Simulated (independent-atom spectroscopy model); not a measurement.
## X-ray reflectivity of Si₃N₄ / GaN

Simulated: specular X-ray reflectivity by Parratt recursion with Névot-Croce roughness and Henke factors; no beam divergence or background; θ is the grazing angle of incidence, not 2θ. Photon energy 8047.8 eV; layers from the top.

```
layer  density (g/cm³)  thickness (nm)  roughness of its top (nm)
Si₃N₄             2.72            14.5                       0.39
  GaN             6.15       substrate                       0.29
```

(θ (°), log₁₀ R): (0.100, -0.01), (0.150, -0.01), (0.200, -0.02), (0.250, -0.04), (0.300, -0.14), (0.350, -0.58), (0.400, -1.08), (0.450, -1.68), (0.500, -2.92), (0.550, -2.72), (0.600, -2.26), (0.650, -2.26), (0.700, -2.52), (0.750, -3.14), (0.800, -5.30), (0.850, -3.37), (0.900, -3.03), (0.950, -3.04), (1.000, -3.30), (1.050, -3.95), (1.100, -5.46), (1.150, -3.92), (1.200, -3.61), (1.250, -3.61), (1.300, -3.86), (1.350, -4.51), (1.400, -5.79), (1.450, -4.41), (1.500, -4.09), (1.550, -4.08), (1.600, -4.32), (1.650, -4.95), (1.700, -6.13), (1.750, -4.85), (1.800, -4.52), (1.850, -4.50), (1.900, -4.72), (1.950, -5.31), (2.000, -6.41), (2.050, -5.26), (2.100, -4.92), (2.150, -4.88), (2.200, -5.08), (2.250, -5.63), (2.300, -6.60), (2.350, -5.65), (2.400, -5.29), (2.450, -5.25), (2.500, -5.43), (2.550, -5.92)

The reflectivity stays below one half from 0.35° on. Away from its ends the grid shows 7 minima deeper than 0.02 in log₁₀ R, and log₁₀ R is -5.9 at 2.55°.
